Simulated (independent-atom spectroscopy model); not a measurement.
# Angle-resolved photoemission from 0.38 nm Ru on SrTiO₃

Calculated: angle-resolved photoelectron peak ratio of a uniform film on a substrate, with effective attenuation lengths from TPP-2M inelastic mean free paths (nominal band gaps) corrected for elastic scattering by the single-scattering albedo, Dirac-Hartree-Slater cross sections, magic-angle geometry in the dipole approximation. Angles are from the surface normal. Film Ru (12.08 g/cm³) on SrTiO₃ (5.12 g/cm³), photon energy 1486.7 eV, peaks Ru 3d5/2 (film) and O 1s (substrate).

Attenuation lengths: 1.27 nm for the film peak in the film, 1.04 nm for the substrate peak in the film and 1.58 nm in the substrate.

The ratio is R = R∞·[1 − exp(−d/(L_f cos θ))]/exp(−d/(L_s cos θ)), with L_f and L_s the first two lengths and R∞ = 2.845 the ratio of the bulk signals, which holds the third.

| emission angle (°) | film/substrate ratio |
| --- | --- |
| 0 | 1.06 |
| 10 | 1.08 |
| 20 | 1.15 |
| 30 | 1.27 |
| 40 | 1.48 |
| 45 | 1.65 |
| 50 | 1.87 |
| 55 | 2.19 |
